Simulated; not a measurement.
MgTe (zinc blende, F-43m) at seven volumes, r²SCAN in a plane-wave PAW code, scaled uniformly. One row is withheld.

| V (Å³/atom) | P (GPa) | gap on the k-mesh (eV) |
|---|---|---|
| 30.738 | 4.29 | 3.09 |
| 31.752 | 2.64 | 3.14 |
| 32.765 | ? | ? |
| 33.778 | 0.01 | 3.11 |
| 34.792 | -1.04 | 2.97 |
| 35.805 | -1.93 | 2.83 |
| 36.819 | -2.70 | 2.71 |

Fit the shown pressures and predict the withheld one.

P = (3/2)B₀(x^(7/2) − x^(5/2))[1 + (3/4)(B′ − 4)(x − 1)] with x = (V₀/V)^(2/3). Least squares on the six rows gives V₀ = 33.785 Å³/atom, B₀ = 37.4 GPa, B′ = 4.08. At V = 32.765, x = 1.0206 and P = 1.22 GPa. The run itself gave 1.22 GPa.

Do the same for the gap.

A parabola in y = ln(V/V₀) gives E_g = 3.08 + (-2.4)y + (-24)y² eV; at y = -0.0307 that is 3.13 eV. The run gave 3.19 eV, so one smooth curve does not hold; the edges may move to other bands or points.

The cell was relaxed with r²SCAN under the symmetry of its start. Spin–orbit coupling is left out wherever it is not named.

Potentials: the later of the program's two PAW sets.
